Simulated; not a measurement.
ZrO₂ in space group Pca2_1 (No. 29; Zr on 4a, O on 4a, O on 4a) is relaxed with the unnamed program at the PBEsol level (PAW). What lattice parameters of the conventional cell result?

a = 5.257 Å, b = 5.050 Å, c = 5.070 Å.

Give the free coordinates with the occupied sites.

In one choice of origin and axes:

| atom | site | symmetry | x | y | z |
|---|---|---|---|---|---|
| Zr | 4a | 1 | 0.0313 | 0.2672 | 0.2473 |
| O | 4a | 1 | 0.3672 | 0.0700 | 0.1087 |
| O | 4a | 1 | 0.2321 | 0.5382 | 0.0000 |

Is it a metal or does it have a gap at this level?

A gap of 3.86 eV, indirect.

The PBEsol relaxation kept the symmetry of its start. No spin polarisation was allowed. Spin–orbit coupling is left out wherever it is not named.

Potentials: the later of the program's two PAW sets.
